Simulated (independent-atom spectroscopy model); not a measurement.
Calculated thin-foil intensities (RBEB ionisation, xraylib yields and rates) for an ideal detector. Only a fixed set of main lines is modelled (Kα, Kβ; from Sc Lℓ, Lη, Lα, Lβ1-4,6,15, Lγ1-3; from Gd Mα and Mβ, which are rough), and Siegbahn partners within 80 eV are merged at their weighted mean. Lines under 0.5 % are left out. Conditions: 80 keV beam, spectrum up to 40 keV.

**Question.** Every element of the compound shows at least one peak. Which elements are present, and in what ratio?

```tsv
energy (keV)	relative intensity
0.395	2.7
0.401	0.96
0.452	6.6
0.458	2.4
0.529	0.90
1.902	1.1
2.166	29.1
2.257	10.4
2.307	100.0
2.329	2.4
2.367	0.71
2.464	6.2
4.509	26.0
4.932	3.4
16.521	3.3
16.615	6.3
18.617	1.6
```

In this model the signal per atom, relative to the largest, is 0.893 for the peak at 4.509, 1.00 for the peak at 2.166, 0.858 for the peak at 2.307.

**Answer.** TiNbS₄. Assignments: 0.395 Ti Lℓ, 0.401 Ti Lη, 0.452 Ti Lα1,2, 0.458 Ti Lβ1, 0.529 Ti Lβ3,4, 1.902 Nb Lℓ, 2.166 Nb Lα1,2, 2.257 Nb Lβ1, 2.307 S Kα1,2, 2.329 Nb Lβ3,4, 2.367 Nb Lβ2,15, 2.464 S Kβ1,3, 4.509 Ti Kα1,2, 4.932 Ti Kβ1,3, 16.521 Nb Kα2, 16.615 Nb Kα1, 18.617 Nb Kβ1,3. Intensity over signal per atom gives Ti 26.0/0.893 ≈ 29, Nb 29.1/1.00 ≈ 29, S 100.0/0.858 ≈ 120, in the ratio 1 : 1 : 4.
